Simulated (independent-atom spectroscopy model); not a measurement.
# X-ray reflectivity of TaN / ZrO₂ / GaAs

Simulated: specular X-ray reflectivity by Parratt recursion with Névot-Croce roughness and Henke factors; no beam divergence or background; θ is the grazing angle of incidence, not 2θ. Photon energy 17479.3 eV; layers from the top.

```
layer  density (g/cm³)  thickness (nm)  roughness of its top (nm)
  TaN            12.77            3.01                        0.9
 ZrO₂              5.2            2.34                       0.73
 GaAs             5.32       substrate                       0.62
```

| θ (°) | log₁₀ R |
| --- | --- |
| 0.1 | -0.05 |
| 0.15 | -0.26 |
| 0.2 | -0.78 |
| 0.25 | -1.12 |
| 0.3 | -1.44 |
| 0.35 | -1.77 |
| 0.4 | -2.11 |
| 0.45 | -2.49 |
| 0.5 | -2.92 |
| 0.55 | -3.42 |
| 0.6 | -4.03 |
| 0.65 | -4.89 |
| 0.7 | -6.53 |
| 0.75 | -5.74 |
| 0.8 | -5.49 |
| 0.85 | -5.53 |
| 0.9 | -5.69 |
| 0.95 | -5.93 |
| 1 | -6.22 |
| 1.05 | -6.55 |
| 1.1 | -6.90 |
| 1.15 | -7.28 |
| 1.2 | -7.67 |
| 1.25 | -8.07 |
| 1.3 | -8.45 |
| 1.35 | -8.79 |

The reflectivity stays below one half from 0.2° on. Away from its ends the grid shows 1 minimum deeper than 0.02 in log₁₀ R, and log₁₀ R is -8.8 at 1.35°.
